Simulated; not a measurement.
# Computed properties of Nb₂SiN

Nb₂SiN:
```
Nb2SiN
1.0
    3.19475     0.00000     0.00000
   -1.59738     2.76674     0.00000
    0.00000     0.00000    12.16165
Si Nb N
2 4 2
Direct
  0.33333   0.66667   0.75000
  0.66667   0.33333   0.25000
  0.33333   0.66667   0.09370
  0.66667   0.33333   0.59370
  0.66667   0.33333   0.90630
  0.33333   0.66667   0.40630
  0.00000   0.00000   0.00000
  0.00000   0.00000   0.50000
```

Space group P6_3/mmc (No. 194); conventional cell a = b = 3.1948 Å, c = 12.1617 Å, α = β = 90.00°, γ = 120.00°.

Method: PBEsol in a plane-wave PAW code. Structure relaxed to zero pressure with the same functional. Other levels are named where they apply.

### Cell and energy

Volume per atom: 13.44 Å³
Density: 7.04 g/cm³
Formation energy from the elements (no fitted shifts): -0.84 eV/atom

### Electronic structure

* **Electronic character**: metallic (no gap)
* **Density of states at the Fermi level**: 0.45 states/eV per atom (mean over ±0.08 eV)

### Magnetism

- Magnetic order = non-magnetic (starting moments vanished)

### Mechanics

Elastic constants (relaxed ions, GPa): C11 = 287, C12 = 177, C13 = 196, C33 = 318, C44 = 179
Mechanical stability: stable (all eigenvalues of C positive)
Hill bulk and shear moduli: 225 and 89.5 GPa
Young's modulus: 237 GPa
Poisson's ratio: 0.32
Debye temperature from the elastic constants: 500 K

The start of the workflow was typed in or built on a structure type; neither database checked (COD, Materials Project) lists it. Whether it is the stable phase at ambient conditions was not checked. Symmetry was held in the PBEsol relaxation; its stability against distortions is not shown here. The workflow began spin-polarised and lost its moments. As this level gives no gap, shear constants depend on the k-mesh and smearing (Fermi–Dirac, 0.1 eV here). On the denser mesh and wider smearing of the elastic run this cell carries a stress of 0.5 GPa. The references are the lowest solids computed at this level, not always the standard phases (solids in place of the gases). Scalar-relativistic: spin–orbit coupling is off unless named, which matters more the heavier the elements.

Potentials: the earlier of the program's two PAW sets. The files were generated under PBE; for other functionals the program regenerates the frozen cores, and for LDA and PBEsol the local potential too.
